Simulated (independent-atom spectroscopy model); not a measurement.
Simulated: specular X-ray reflectivity by Parratt recursion with Névot-Croce roughness and Henke factors; no beam divergence or background; θ is the grazing angle of incidence, not 2θ. Photon energy 10000 eV (λ = 1.2398 Å).

Question: A film of SnO₂ lies on Al₂O₃ (density 3.95 g/cm³, roughness 0.37 nm). What thickness, density and surface roughness give this curve?

(θ (°), log₁₀ R): (0.100, -0.02), (0.150, -0.03), (0.200, -0.05), (0.250, -0.25), (0.300, -0.53), (0.350, -0.89), (0.400, -1.36), (0.450, -1.97), (0.500, -2.64), (0.550, -2.72), (0.600, -2.57), (0.650, -2.56), (0.700, -2.69), (0.750, -2.95), (0.800, -3.35), (0.850, -4.00), (0.900, -4.64), (0.950, -4.16), (1.000, -3.90), (1.050, -3.85), (1.100, -3.95), (1.150, -4.18), (1.200, -4.58), (1.250, -5.29), (1.300, -6.35), (1.350, -5.35), (1.400, -5.02), (1.450, -4.94), (1.500, -5.00), (1.550, -5.17), (1.600, -5.45), (1.650, -5.80), (1.700, -6.04), (1.750, -5.98), (1.800, -5.87), (1.850, -5.84), (1.900, -5.89), (1.950, -6.00), (2.000, -6.16), (2.050, -6.32)

Answer: The curve was made with thickness 8.48 nm, density 6.9 g/cm³ and roughness 0.79 nm. In a fit the fringe spacing fixes the thickness, the fringe contrast, and the critical angle where the film's is the higher one, the density, and the decay at high angle the roughness. Three successive clear minima on this grid, from 0.9° to 1.7°, give λ/(2Δsin θ) ≈ 8.9 nm without a refraction correction.
